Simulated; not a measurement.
# Calculated with an electronic-structure code: LuTl$_{3}$, settings compared

The command:

```bash
dft run input.yaml --threads 1 --pin off --max-ram 2560MiB --backend cpu --events-out ev --progress --plain --runs-dir out
```

input.yaml:

```yaml
crystal:
  lattice:
    - [4.650077, 0.0, 0.0]
    - [0.0, 4.650077, 0.0]
    - [0.0, 0.0, 4.650077]
  atoms:
    - { symbol: Tl, position: [0.0, 0.5, 0.5] }
    - { symbol: Tl, position: [0.5, 0.0, 0.5] }
    - { symbol: Tl, position: [0.5, 0.5, 0.0] }
    - { symbol: Lu, position: [0.0, 0.0, 0.0] }
  symmetry: { tolerance: 0.0003 }
kpoints:
  mp_grid: { grid: [4, 4, 4], shift: [0, 0, 0] }
magnetization:
  spin_polarized: false
scf:
  occupations: { method: fermi_dirac }
hamiltonian:
  pseudopotentials: { kind: paw }
  xc: r2scan
basis:
  ecutwfc: 500
output:
  forces: true
  stress: true
  eigenvalues: true
  write_density: true
  write_potential: true
  elf: true
  volumetric_format: npy
```

Origin of the cell: a known structure type with other elements, at an estimated volume, so it need not be a known compound.

The smearing width isn't typed, so it takes its default of 0.1 eV.

Output of this run (shortened):

```
Pseudopotentials: kind: paw
Pseudopotential: Tl, paw, valence charge 13, recommended cutoff 500 eV (meta_gga), Tl.paw
Pseudopotential: Lu, paw, valence charge 25, recommended cutoff 500 eV (meta_gga), Lu.paw
Functional definition: r2SCAN
  exchange = r2scan_x(k0 = k0, k1 = k1, a1 = a1)
  correlation = r2scan_c
Crystal: 4 atoms, lattice volume = 100.550 Å³
Basis set: ecut = 500 eV, 2517 PW (Γ), exchange–correlation on 144×144×144 points (64 copies of the dense FFT grid, shifted against one another)
Bands: 39, of which v1, the nominal top of the filled ones, is band 32 counted from 1 (31 counted from 0)
Symmetry: 48 space group operations
Space group: Pm-3m (ITA 221), of the structure as read, at distance tolerance 1.4e-3 Å
[… 7 lines left out …]
Initial density: superposition of atomic densities (neutral atoms: chi_scale 0, normalization atom), corrected by the library's trained network
Functional: x = r2scan, c = r2scan; τ floored in thin density (d = 2e-4 eV/Å³)
SCF iter   1: F=—  HF=-49120.310228 eV  Δρ=1.01e-2  dr2=9.41e-2  dr2_τ=4.43e-2
SCF iter   2: F=—  HF=-49120.306135 eV  Δρ=4.98e-3  dr2=2.44e-2  dr2_τ=3.74e-3  defer=1
SCF iter   3: F=—  HF=-49120.296269 eV  Δρ=2.62e-3  dr2=9.21e-3  dr2_τ=4.40e-4  defer=1
SCF iter   4: F=—  HF=-49120.295151 eV  Δρ=1.17e-3  dr2=2.49e-3  dr2_τ=4.88e-5  defer=1
SCF iter   5: F=—  HF=-49120.295133 eV  Δρ=2.22e-4  dr2=9.98e-5  dr2_τ=9.42e-7  defer=1
SCF iter   6: F=—  HF=-49120.295157 eV  Δρ=4.67e-5  dr2=2.74e-6  dr2_τ=1.23e-7  defer=1
SCF iter   7: F=—  HF=-49120.295158 eV  Δρ=9.52e-6  dr2=1.02e-7  dr2_τ=2.51e-8  defer=1
SCF iter   8: F=-49120.295158 eV  HF=-49120.295158 eV  Δρ=4.97e-6  dr2=2.58e-8  dr2_τ=4.23e-10
SCF 1 converged in 8 iterations: F = -49120.295158 eV  dr2 = 2.58e-8
SCF converged after 8 iterations
Free energy (F): -49120.295158 eV
Harris-Foulkes:  -49120.295158 eV  (|F-HF|=3.61e-8)
Internal energy: -49120.244933 eV  (E = F + TS)
E sigma→0 (E₀):  -49120.270046 eV
Entropy (-TS):   -0.050225 eV (-12.556 meV/atom)
Fermi energy:    13.629258 eV
--- Per-component energies (eV) ---
  E_band       = 71.110339
  E_kinetic    = 1427.631888
  E_local      = -9501.383191  (includes V_loc(G=0)·N_el)
  E_nonlocal   = 1520.513171
  E_hartree    = 3908.998383
  E_xc         = -869.937679
  E_vxc        = -763.149551  (∫ρ·V_xc dr)
  E_paw        = -37963.601859  (= ΣΔE_a)
  E_vpaw       = -482.933962  (= ΣTr[D̂ρ^β])
  E_aug_tail   = 0.000069  (compensation charges beyond the density's cutoff)
  E_vtau       = 52.431040  (kinetic-family band-sum trace: ∫τ·v_τ [+ j·A + Jᵃ·Aᵃ] dr)
  E_ewald      = -7646.262522
  E_core_change = 3.796806  (= ΣΔE_core)
  E_smearing   = -0.050225  (= −TS)
  Σ components = -49120.295158   (vs F -49120.295158, Δ=0.00e0)
--- Forces (eV/Å), atoms counted from 1 ---
  atom   1  Tl     0.000000     0.000000     0.000000
  atom   2  Tl     0.000000    -0.000000     0.000000
  atom   3  Tl     0.000000    -0.000000     0.000000
  atom   4  Lu    -0.000000     0.000000     0.000000
  max |Σ_I F_I| component: 0.0 eV/Å
--- Stress (GPa, compression-positive) ---
        1.486882      -0.000000       0.000000
        0.000000       1.486882      -0.000000
       -0.000000       0.000000       1.486882
  P = ⅓ Tr σ = 1.4869 GPa (14.869 kbar)
```

The same input was run again with these changes:

1. `scf.algorithm` default → direct_min; `hamiltonian.xc` r2scan → pbe0; `basis.xc_grid` default → 1
2. `kpoints.mp_grid.grid` [4, 4, 4] → [5, 5, 5]
3. `scf.occupations.width` default → 0.2
4. `scf.algorithm` default → direct_min; `basis.xc_grid` default → 1; `scf.mixing.algorithm` default → broyden; `scf.mixing.beta` default → 0.5

| run | end | SCF iterations | P (GPa) | max force component (eV/Å) | moment (μB) | ΔE(σ→0) (meV/atom) |
| --- | --- | --- | --- | --- | --- | --- |
| base | converged | 8 | 1.49 | 0.000 | – | 0 |
| 1 | input refused | 0 | – | – | – | – |
| 2 | converged | 9 | 1.73 | 0.000 | – | 20.04 |
| 3 | converged | 11 | 1.59 | 0.000 | – | 0.10 |
| 4 | converged | 7 | 1.47 | 0.000 | – | 0.11 |

Energies are compared only where functional, datasets, charge and starting cell are the same.

Not properties of the system: run 3 (too coarse or loose: `scf.occupations.width` = 0.2).

Caveats of the base run: no spin-orbit coupling, though heavy elements are present; the k mesh is coarse if the cell is a metal.

Run 3: wide smearing.

Time of the base run: 6.9 s on 1 thread of Intel(R) Xeon(R) Platinum 8559C (Emerald Rapids), on a shared host, peak memory 0.68 GiB, from the program's own first density.
